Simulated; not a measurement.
CdO:
```yaml
crystal:
  lattice:
    - [0.00000, 2.35292, 2.35292]
    - [2.35292, 0.00000, 2.35292]
    - [2.35292, 2.35292, 0.00000]
  atoms:
    - { symbol: Cd, position: [0.50000, 0.50000, 0.50000] }
    - { symbol: O, position: [0.00000, 0.00000, 0.00000] }
```

Relaxed with r²SCAN. Special points in fractions of this cell's reciprocal vectors: Γ (0.000, 0.000, 0.000); X (0.500, 0.000, 0.500); U (0.625, 0.250, 0.625); K (0.375, 0.375, 0.750); L (0.500, 0.500, 0.500); W (0.500, 0.250, 0.750).

Q: List the band energies nearest the valence-band maximum at these points for plane-wave PAW r²SCAN.

A: In eV from the valence-band maximum; about four levels below and three above (degenerate sets whole), none deeper than 8.9 eV; … stands for higher levels left out; points with the same levels are listed once.

```tsv
k	below	above
Γ	-6.58 -6.58 -1.36 -1.36 -1.36	…
X	-5.91 -4.27 -2.31 -2.31	…
U	-6.20 -3.39 -2.85 -1.26	…
L	-6.37 -6.37 -3.82 0.00 0.00	…
W	-6.01 -2.99 -2.99 -1.82	…
```

Space group Fm-3m (rock salt). The cell was relaxed with r²SCAN under the symmetry of its start. Scalar-relativistic: spin–orbit coupling is off unless named, which matters more the heavier the elements.

Potentials: the later of the program's two PAW sets.
